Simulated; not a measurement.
ZrS₃:
```
CELL_PARAMETERS angstrom
      5.18494     0.00000     0.00000
      0.00000     3.64960     0.00000
     -1.19662     0.00000     9.17001
ATOMIC_POSITIONS crystal
  Zr 0.28476 0.75000 0.65078
  Zr 0.71524 0.25000 0.34922
  S  0.87430 0.75000 0.17768
  S  0.12570 0.25000 0.82232
  S  0.23776 0.25000 0.44726
  S  0.76224 0.75000 0.55274
  S  0.52418 0.25000 0.82167
  S  0.47582 0.75000 0.17833
```

Relaxed with r²SCAN. Special points in fractions of this cell's reciprocal vectors: Γ (0.000, 0.000, 0.000); Z (0.000, 0.500, 0.000); D (0.000, 0.500, 0.500); B (0.000, 0.000, 0.500); A (-0.500, 0.000, 0.500); E (-0.500, 0.500, 0.500); C2 (-0.500, 0.500, 0.000); Y2 (-0.500, 0.000, 0.000).

Problem. List the band energies nearest the valence-band maximum at these points for the unnamed program at the r²SCAN level (PAW).

Solution. In eV from the valence-band maximum; about four levels below and three above (degenerate sets whole), none deeper than 8.9 eV; points with the same levels are listed once.

| k | below | above |
|---|---|---|
| Γ | -0.35 -0.30 -0.15 -0.01 | 1.58 1.96 3.69 |
| Z | -1.60 -1.60 -0.72 -0.72 | 3.68 3.68 3.86 3.86 |
| D | -1.68 -1.68 -0.71 -0.71 | 3.69 3.69 3.87 3.87 |
| B | -0.31 -0.26 -0.19 -0.04 | 1.49 2.08 3.67 |
| A | -0.88 -0.41 -0.23 -0.21 | 1.84 1.95 2.10 |
| E | -1.47 -1.47 -0.94 -0.94 | 2.30 2.30 3.63 3.63 |
| C2 | -1.51 -1.51 -0.85 -0.85 | 2.29 2.29 3.57 3.57 |
| Y2 | -0.52 -0.19 -0.15 -0.14 | 1.83 1.95 2.07 |

Space group P2_1/m. The first step of the workflow began from a Materials Project structure, measured or hypothetical; the Crystallography Open Database copy checked does not list it. Its standing as an ambient phase is unchecked. The cell was relaxed with r²SCAN under the symmetry of its start; its stability against distortions is not shown here. No spin polarisation was allowed. A crystal of weakly bound layers computed without a dispersion correction: the cell and the soft elastic constants depend strongly on that. Spin–orbit coupling is left out wherever it is not named.

Potentials: the later of the program's two PAW sets.
